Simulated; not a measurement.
FeCo:
```xyz
2
Lattice="2.8003 0.0000 0.0000 0.0000 2.8003 0.0000 0.0000 0.0000 2.8003" Properties=species:S:1:pos:R:3 pbc="T T T"
Fe     0.0000     0.0000     0.0000
Co     1.4001     1.4001     1.4001
```
Starting moments (μB, in the order of the atoms Fe Co): 2.8 1.8.

Relaxed with PBEsol. Special points in fractions of this cell's reciprocal vectors: Γ (0.000, 0.000, 0.000); X (0.000, 0.500, 0.000); M (0.500, 0.500, 0.000); R (0.500, 0.500, 0.500).

List the band energies nearest the Fermi level at these points for PBEsol in a plane-wave PAW code.

In eV from the Fermi level; about four levels below and three above (degenerate sets whole), none deeper than 8.9 eV; … stands for higher levels left out; points with the same levels are listed once.

| k | below | above |
|---|---|---|
| Γ ↑ | -1.93 -1.93 -0.78 -0.78 -0.78 | 9.22 9.22 9.22 |
| X ↑ | -2.01 -2.00 -0.84 -0.46 | 16.40 16.40 … |
| M ↑ | -0.51 -0.51 -0.33 -0.33 | 6.42 6.62 … |
| R ↑ | -1.86 -1.86 -1.56 -1.56 | 7.84 7.84 7.84 |
| Γ ↓ | -3.88 -3.88 -1.26 -1.26 -1.26 | 0.75 0.75 1.63 1.63 1.63 |
| X ↓ | -1.21 -1.21 -0.39 -0.36 -0.36 | 0.69 1.18 2.16 |
| M ↓ | -2.49 -2.49 -0.13 -0.13 | 0.46 0.51 0.79 |
| R ↓ | -2.81 -2.81 -2.81 -2.43 -2.43 -2.43 | 0.55 0.55 1.55 1.55 |

Space group Pm-3m (CsCl type). The cell was relaxed with PBEsol under the symmetry of its start. Spin order of the final state: ferromagnetic, chosen from 4 collinear starts compared on coarse meshes (ties went to the first, and starts can fall back to one state), not a proven ground state. Textbook magnetic order: ferromagnetic.

Potentials: the earlier of the program's two PAW sets. The files were generated under PBE; for other functionals the program regenerates the frozen cores, and for LDA and PBEsol the local potential too.
